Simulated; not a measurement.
## Is this Al₃Ni₂Pt stable against decomposition?

Method: DFT PBE, scalar-relativistic, plane waves, PAW. All cells share a 420 eV cutoff and Γ-centred k meshes spaced at most about 0.3 Å⁻¹ (about 0.25 or finer for metals, 2π included). No spin polarisation.

Formation energies are uncorrected and refer to the elements' standard structures at the same level.

All energies are static (0 K, no zero-point motion). Spin–orbit coupling, which can matter for Pt, is left out.

The competitors are the elements and 21 reference phases of this chemical system (from databases or known types, among them Al21Pt8, Al2Ni3, Al2NiPt, Al2Pt, Al3Ni, Al3Ni2, Al3Ni2Pt, Al3Ni5), relaxed at the same level; other known phases may be missing.

The candidate was reached from: random cell.

```cif
data_structure
_symmetry_space_group_name_H-M 'P 1'
_symmetry_Int_Tables_number 1
_cell_length_a 4.8943
_cell_length_b 4.8943
_cell_length_c 3.8924
_cell_angle_alpha 90.000
_cell_angle_beta 90.000
_cell_angle_gamma 120.000
_cell_volume 80.75
loop_
_atom_site_label
_atom_site_type_symbol
_atom_site_fract_x
_atom_site_fract_y
_atom_site_fract_z
_atom_site_occupancy
Al1 Al 0.65524 0.00000 0.00000 1
Al2 Al 0.00000 0.65524 0.00000 1
Al3 Al 0.34476 0.34476 0.00000 1
Ni1 Ni 0.33333 0.66667 0.50000 1
Ni2 Ni 0.66667 0.33333 0.50000 1
Pt1 Pt 0.00000 0.00000 0.50000 1
```

Question: Into what would it decompose?

Answer: Its formation energy is -0.602 eV/atom. The lowest competing mixture at this composition is this:

| phase | space group | source | share of atoms | ΔE_f (eV/atom) |
| --- | --- | --- | --- | --- |
| AlNi | P4/mmm (No. 123) | Materials Project | 0.6667 | -0.653 |
| AlPt | P2_13 (No. 198) | Materials Project | 0.3333 | -1.033 |

The mixture lies at -0.780 eV/atom, and the candidate lies 178 meV/atom above it. The candidate matches no cell in the subsets of the Crystallography Open Database and the Materials Project at hand. It is metastable at best. Whether it is a true minimum wasn't tested by phonons.
